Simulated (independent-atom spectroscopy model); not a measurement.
# HfFeSi: photoelectron survey

Material: HfFeSi, density 10.174 g/cm³ (from a DFT-relaxed cell). Simulated without chemical shifts from Dirac-Slater cross sections, dipole angular factors and TPP-2M paths; analyser transmission is flat. The TPP-2M gap parameter is set to 0, which shortens the paths if the solid is an insulator. Listed are full shells bound by more than 14 eV, with kinetic energy above 150 eV and area above 1 % of the strongest (a doublet is listed only if both partners pass the cuts on binding and kinetic energy, and then whole if its stronger partner passes 1 %); Auger lines and the 2s levels of N, O and F are left out, and shallow levels are bands in real solids.

Conditions: photon energy 1253.6 eV, 54.7° between source and analyser.

```
binding energy (eV)  assignment  relative intensity
               14.2    Hf 4f7/2                67.4
               15.9    Hf 4f5/2                53.0
               29.9    Hf 5p3/2                 8.5
               38.0    Hf 5p1/2                 3.8
               52.7       Fe 3p                23.3
               64.2       Hf 5s                 4.1
               91.3       Fe 3s                 9.2
               99.2    Si 2p3/2                 8.3
               99.8    Si 2p1/2                 4.2
              149.7       Si 2s                12.1
              211.5    Hf 4d5/2               100.0
              220.0    Hf 4d3/2                67.9
              380.7    Hf 4p3/2                46.0
              438.2    Hf 4p1/2                17.4
              538.0       Hf 4s                14.3
              706.8    Fe 2p3/2                86.4
              719.9    Fe 2p1/2                43.9
              844.6       Fe 2s                26.2
```

**Question.** How do the shares of the listed intensity compare with the atomic fractions?

**Answer.** Hf: 64.2 % of the intensity, 33.3 % of the atoms; Fe: 31.7 % of the intensity, 33.3 % of the atoms; Si: 4.1 % of the intensity, 33.3 % of the atoms. Subshell cross sections and mean free paths differ from peak to peak.
